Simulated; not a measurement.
A starting guess for MnS:

```
CELL_PARAMETERS angstrom
      0.00000     2.61180     2.61180
      2.61180     0.00000     2.61180
      2.61180     2.61180     0.00000
ATOMIC_POSITIONS crystal
  Mn 0.00000 0.00000 0.00000
  S  0.50000 0.50000 0.50000
```
Starting moments (μB, in the order of the atoms Mn S): 4.0 0.0.

Q: What pressure does PBEsol (plane waves, PAW) find here, with ferromagnetic order?

A: -8.0 GPa.

Q: Cell and atoms are relaxed under the start's symmetry. What changes?

A: The volume shrinks by 16.5 % and the energy changes by -70 meV/atom; space group Fm-3m. Structure at the end of this first relaxation, on a coarse k-mesh:
```
CELL_PARAMETERS angstrom
      0.00000     2.45970     2.45970
      2.45970     0.00000     2.45970
      2.45970     2.45970     0.00000
ATOMIC_POSITIONS crystal
  Mn 0.00000 0.00000 0.00000
  S  0.50000 0.50000 0.50000
```

This is rock-salt MnS held ferromagnetic, which ends as a metal with 4.0 μB per cell. It is not the ground state: with r²SCAN in the relaxed cell, both antiferromagnetic orders tried lie lower, and the lowest has a gap. The pressure, the shrinkage and the final cell therefore belong to the ferromagnetic state and shouldn't be read as those of real, antiferromagnetic MnS.

Potentials: the later of the program's two PAW sets.
